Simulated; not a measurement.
ZnS:
```xyz
2
Lattice="0.0000 2.5519 2.5519 2.5519 0.0000 2.5519 2.5519 2.5519 0.0000" Properties=species:S:1:pos:R:3 pbc="T T T"
S      0.0000     0.0000     0.0000
Zn     2.5519     2.5519     2.5519
```

Relaxed with PBE. Special points in fractions of this cell's reciprocal vectors: Γ (0.000, 0.000, 0.000); X (0.500, 0.000, 0.500); U (0.625, 0.250, 0.625); K (0.375, 0.375, 0.750); L (0.500, 0.500, 0.500); W (0.500, 0.250, 0.750).

**Question.** List the band energies nearest the Fermi level at these points for DFT-PBE with PAW potentials.

**Answer.** In eV from the Fermi level; about four levels below and three above (degenerate sets whole), none deeper than 8.9 eV; … stands for higher levels left out; points with the same levels are listed once.

```tsv
k	below	above
Γ	-6.28 -6.28 -6.28 -0.61 -0.61 -0.61	1.76 …
X	-5.17 -2.50 -2.50 -0.31	5.41 11.71 …
U	-5.90 -4.41 -4.24 -1.71	1.76 6.88 8.95
L	-6.13 -6.13 -5.36 -0.12 -0.12	3.83 5.54 5.54
W	-5.79 -3.90 -3.90 -3.56	3.45 6.75 …
```

Space group Fm-3m (rock salt). This is a known high-pressure phase of the composition, computed here at zero pressure and temperature. The cell was relaxed with PBE under the symmetry of its start; whether a distortion lowers the energy is not shown.

Potentials: the later of the program's two PAW sets.
